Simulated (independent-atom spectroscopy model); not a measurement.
Peak areas are calculated for a homogeneous solid (computed cross sections, dipole angular factors, TPP-2M paths, tabulated binding energies of the elements, no chemical shifts). The TPP-2M gap parameter is set to 0, which shortens the paths if the solid is an insulator. At this photon energy non-dipole terms are ignored and TPP-2M is extrapolated. Listed are full shells bound by more than 14 eV, with kinetic energy above 150 eV and area above 1 % of the strongest (a doublet is listed only if both partners pass the cuts on binding and kinetic energy, and then whole if its stronger partner passes 1 %); Auger lines and the 2s levels of N, O and F are left out, and shallow levels are bands in real solids. Conditions: photon energy 2984.3 eV, 54.7° between source and analyser; density 4.697 g/cm³.

Task: Every element of the compound shows at least one peak. Which elements are present, and in what ratio?

```csv
binding energy (eV),relative intensity
20.1,3.2
21.6,1.7
35.5,5.7
37.6,3.1
38.9,2.4
63.2,3.7
134.2,8.4
136.0,5.9
227.9,16.8
231.1,11.7
270.0,25.5
280.3,13.6
358.7,14.9
394.0,36.5
411.6,19.4
506.3,18.6
532.0,43.4
1940.0,100.0
2007.0,50.6
2216.0,29.8
2520.0,81.4
2625.0,36.5
```

In this model the signal per atom, relative to the largest, is 1.00 for the peak at 1940.0, 0.814 for the peak at 2520.0, 0.109 for the peak at 532.0.

Result: SrMoO₄. Assignments: 20.1 Sr 4p3/2, 21.6 Sr 4p1/2, 35.5 Mo 4p3/2, 37.6 Mo 4p1/2, 38.9 Sr 4s, 63.2 Mo 4s, 134.2 Sr 3d5/2, 136.0 Sr 3d3/2, 227.9 Mo 3d5/2, 231.1 Mo 3d3/2, 270.0 Sr 3p3/2, 280.3 Sr 3p1/2, 358.7 Sr 3s, 394.0 Mo 3p3/2, 411.6 Mo 3p1/2, 506.3 Mo 3s, 532.0 O 1s, 1940.0 Sr 2p3/2, 2007.0 Sr 2p1/2, 2216.0 Sr 2s, 2520.0 Mo 2p3/2, 2625.0 Mo 2p1/2. Intensity over signal per atom gives Sr 100.0/1.00 ≈ 100, Mo 81.4/0.814 ≈ 100, O 43.4/0.109 ≈ 400, in the ratio 1 : 1 : 4.
